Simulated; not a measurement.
# ThP in the rocksalt structure

Level of theory: DFT, LDA, scalar-relativistic, no spin polarisation; plane waves to 420 eV with PAW datasets, 10×10×10 k-mesh, Gaussian smearing of 0.05 eV; PAW files: the program's generated set soft_2.

```
Th P
1.0
     0.00000    2.88739    2.88739
     2.88739    0.00000    2.88739
     2.88739    2.88739    0.00000
Th P
1 1
Direct
  0.50000 0.50000 0.50000
  0.00000 0.00000 0.00000
```

The start was a prototype's sites filled with these elements; the Crystallography Open Database holds the compound in this structure.

Path: Γ–X–U | K–Γ–L–W–X, with Γ = (0.000, 0.000, 0.000), X = (0.500, 0.000, 0.500), U = (0.625, 0.250, 0.625), K = (0.375, 0.375, 0.750), L = (0.500, 0.500, 0.500), W = (0.500, 0.250, 0.750) in reciprocal vectors of the calculation's cell.

Levels between -6 and 4 eV from the Fermi level at the path's named points:
```tsv
point	below E_F (eV)	above E_F (eV)
Γ	-1.68 -1.68 -1.68	0.10 0.10 0.10 1.23 1.29 1.29 2.85 2.85 2.85 3.03
X	-2.17 -1.70 -1.50 -1.50	1.99 2.07 2.31 2.31 2.66 2.91 3.83 3.83
U and K	-3.33 -2.49 -2.02 -0.55	1.71 1.74 2.16 2.31 2.67 2.75 3.57
L	-5.29 -3.50 -3.50	1.02 1.58 1.58 2.39 2.39 2.72 2.90 3.89 3.89
W	-3.63 -2.19 -2.19	0.56 0.56 2.17 2.17 2.29 2.60 2.65
```

(1) By these bands, is it a metal or an insulator, and if it has a gap, where are the band edges on this path?

Answer:

(1) A metal: bands cross the Fermi level.

The calculation's cell holds 17 valence electrons, an odd number. Without magnetic order each band takes two, so one stays part-filled and the crystal must be a metal. (Only strong correlation, outside this picture, could make a Mott insulator of it.) A formal count (Th⁴⁺, P³⁻) leaves 1 electron a formula unit beyond the anions' closed shells. It goes into the bands above the anion p states, which fits the metal found.

It ran for 4.4 s on 4 threads of Arm Neoverse N1 (shared host), peak memory 0.43 GiB.

Scalar-relativistic only: spin–orbit splittings of the heavy atoms' levels are missing. Spin polarisation wasn't tried.
